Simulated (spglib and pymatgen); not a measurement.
BaS₃ in P-42₁m

Space group P-42₁m (No. 113); a = 6.9520 Å, b = 6.9520 Å, c = 4.2160 Å, α = 90.00°, β = 90.00°, γ = 90.00°

```csv
atom,site,symmetry,x,y,z
Ba,2a,-4..,0.0000,0.0000,0.0000
S,4e,..m,0.3221,0.1779,0.4752
S,2c,2.mm,0.5000,0.0000,0.2115
```

All Ba atoms are moved by 0.15 Å along [100], the rest is kept.

Question: Give the symmetry of the changed crystal and its independent sites.

Answer: Monoclinic, point group 2 (order 2, from 8), Pearson symbol mP8. Sites in one of the equivalent settings:

Space group P2₁ (No. 4); a = 4.2160 Å, b = c = 6.9520 Å, α = β = γ = 90.00°

| atom | site | symmetry | x | y | z |
|---|---|---|---|---|---|
| Ba | 2a | 1 | 0.0000 | 0.0216 | 0.7500 |
| S | 2a | 1 | 0.5248 | 0.1779 | 0.4279 |
| S | 2a | 1 | 0.5248 | 0.8221 | 0.0721 |
| S | 2a | 1 | 0.7885 | 0.0000 | 0.2500 |

Coordinates from mp-239 of the Materials Project (computed, not measured). (spglib and pymatgen; tolerance 0.01 Å.)
